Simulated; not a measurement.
Given:

Se (diamond, Fd-3m), a = b = c = 6.2212 Å, α = β = γ = 90.00°; the cell used has 2 atoms.

This is the PBEsol-relaxed structure.

Task: All from DFT-PBEsol with PAW potentials, unless another level is named. Estimate the electronic character.

Result: metallic (no gap).

Task: What about the density of states at the Fermi level?

Result: 0.96 states/eV per atom (mean over ±0.08 eV).

Task: Next, the gap with spin–orbit coupling?

Result: none (metallic).

The start of the workflow was typed in or built on a structure type; neither database checked (COD, Materials Project) lists it. It is not the phase usual at ambient conditions (space group No. 152). Symmetry was held in the PBEsol relaxation. At this level the phase is dynamically unstable (imaginary phonons). The volume moved by 22 % from the start of the relaxation. Scalar-relativistic: spin–orbit coupling is off unless named, which matters more the heavier the elements.

Potentials: the earlier of the program's two PAW sets. The files were generated under PBE; for other functionals the program regenerates the frozen cores, and for LDA and PBEsol the local potential too.
